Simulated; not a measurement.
InAgTe2:
```
InAgTe2
1.0
   -3.26004     3.26004     6.41745
    3.26004    -3.26004     6.41745
    3.26004     3.26004    -6.41745
In Te Ag
2 4 2
Direct
  0.50000   0.50000   0.00000
  0.25000   0.75000   0.50000
  0.37500   0.37193   0.49693
  0.62807   0.12500   0.00307
  0.87500   0.87807   0.50307
  0.12193   0.62500   0.99693
  0.00000   0.00000   0.00000
  0.75000   0.25000   0.50000
```

Relaxed with r²SCAN.

### Question
Map the electron localisation function on the plane through (0.500, 0.500, 0.000) spanned by u = [1, 1, 0] and v = [1, -1, 0] in lattice vectors, from r²SCAN (plane waves, PAW).

### Answer
x is the fraction of u, y of v (the angle between them is 90°; rows are the nearest grid lines); atoms in the plane: In at (0.00, 0.00), In at (0.50, 0.50), Te at (0.38, 0.75), Te at (0.88, 0.25), Te at (0.38, 0.25), Te at (0.88, 0.75), Ag at (0.00, 0.50), Ag at (0.50, 0.00).
```
y \ x   0.000  0.100  0.175  0.275  0.375  0.450  0.550  0.625  0.725  0.825  0.900   1.00
------  -----  -----  -----  -----  -----  -----  -----  -----  -----  -----  -----  -----
1.00    0.001  0.194  0.036  0.008  0.118  0.539  0.539  0.118  0.008  0.036  0.194  0.001
0.925   0.203  0.193  0.025  0.068  0.422  0.266  0.346  0.097  0.013  0.411  0.475  0.203
0.850   0.304  0.067  0.013  0.483  0.521  0.562  0.158  0.033  0.094  0.585  0.539  0.304
0.775   0.538  0.010  0.018  0.650  0.004  0.545  0.072  0.007  0.257  0.326  0.034  0.538
0.700   0.433  0.021  0.016  0.685  0.077  0.575  0.088  0.010  0.173  0.421  0.162  0.433
0.625   0.178  0.111  0.013  0.472  0.620  0.497  0.205  0.055  0.029  0.614  0.653  0.178
0.550   0.641  0.160  0.027  0.041  0.337  0.237  0.266  0.143  0.010  0.149  0.158  0.641
0.450   0.641  0.160  0.027  0.041  0.337  0.237  0.266  0.143  0.010  0.149  0.158  0.641
0.375   0.178  0.111  0.013  0.472  0.620  0.497  0.205  0.055  0.029  0.614  0.653  0.178
0.300   0.433  0.021  0.016  0.685  0.077  0.575  0.088  0.010  0.173  0.421  0.162  0.433
0.225   0.538  0.010  0.018  0.650  0.004  0.545  0.072  0.007  0.257  0.326  0.034  0.538
0.150   0.304  0.067  0.013  0.483  0.521  0.562  0.158  0.033  0.094  0.585  0.539  0.304
0.0750  0.203  0.193  0.025  0.068  0.422  0.266  0.346  0.097  0.013  0.411  0.475  0.203
0.000   0.001  0.194  0.036  0.008  0.118  0.539  0.539  0.118  0.008  0.036  0.194  0.001
```

The density is the valence pseudo-density with augmentation charge, so density and ELF within about 1 Å of a nucleus are not all-electron values.

Space group I-42d (chalcopyrite). The cell was relaxed with r²SCAN under the symmetry of its start. The run is not spin-polarised. Scalar-relativistic: spin–orbit coupling is off unless named, which matters more the heavier the elements.

Potentials: the later of the program's two PAW sets.
